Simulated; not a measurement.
A starting guess for ReS$_{2}$:

```
CELL_PARAMETERS angstrom
     -2.41976     2.41976     6.08232
      2.41976    -2.41976     6.08232
      2.41976     2.41976    -6.08232
ATOMIC_POSITIONS crystal
  Re 0.50000 0.50000 0.00000
  Re 0.25000 0.75000 0.50000
  S  0.29190 0.29190 0.00000
  S  0.04190 0.54190 0.50000
  S  0.45810 0.95810 0.50000
  S  0.70810 0.70810 0.00000
```

### Question
What pressure and largest force component does the unnamed program at the PBE level (PAW) find here?

### Answer
-14.6 GPa and 1.32 eV/Å.

### Question
Cell and atoms are relaxed under the start's symmetry. What changes?

### Answer
The volume shrinks by 12.7 % and the energy changes by -222 meV/atom; space group I4_1/amd. Structure at the end of this first relaxation, on a coarse k-mesh:
```
CELL_PARAMETERS angstrom
     -2.25962     2.25962     6.08751
      2.25962    -2.25962     6.08751
      2.25962     2.25962    -6.08751
ATOMIC_POSITIONS crystal
  Re 0.50000 0.50000 0.00000
  Re 0.25000 0.75000 0.50000
  S  0.30430 0.30430 0.00000
  S  0.05430 0.55430 0.50000
  S  0.44570 0.94570 0.50000
  S  0.69570 0.69570 0.00000
```

The cell is a constructed one: a structure type filled with these elements; neither database checked (COD, Materials Project) lists it. Whether it is the stable phase at ambient conditions was not checked. The cell was relaxed with PBE under the symmetry of its start; its stability against distortions is not shown here. The run is not spin-polarised. Scalar-relativistic: spin–orbit coupling is off unless named, which matters more the heavier the elements.

Potentials: the later of the program's two PAW sets.
